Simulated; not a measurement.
In r²SCAN in a plane-wave PAW code, ZrO₂ in the tetragonal phase (P4_2/nmc; Zr on 2a, O on 4d) relaxes to a = 3.601 Å, c = 5.230 Å. Against the elements it lies at -3.69 eV/atom, with no fitted shifts.

The Kohn–Sham gap is 4.60 eV (indirect). The valence maximum lies on the M–Γ line, 54 % of the way from M and the conduction minimum at Γ. HSE06 on the same cell gives 5.72 eV. Gap from r²SCAN with spin–orbit coupling: 4.60 eV. Electrons at the band edge weigh 0.63, 0.63, 2.2 mₑ (principal values). The hole mass is 0.71, 2.1, 9.9 mₑ (principal values).

The bulk modulus is 179 GPa. Bader charges are Zr +2.70, O -1.35 e.

This is a known high-temperature phase of the composition, computed here at zero pressure and temperature. The cell was relaxed with r²SCAN under the symmetry of its start; whether a distortion lowers the energy is not shown. No spin polarisation was allowed. The references are the lowest solids computed at this level, not always the standard phases (solids in place of the gases). Spin–orbit coupling is left out wherever it is not named.

Potentials: the earlier of the program's two PAW sets. The files were generated under PBE; for other functionals the program regenerates the frozen cores, and for LDA and PBEsol the local potential too.
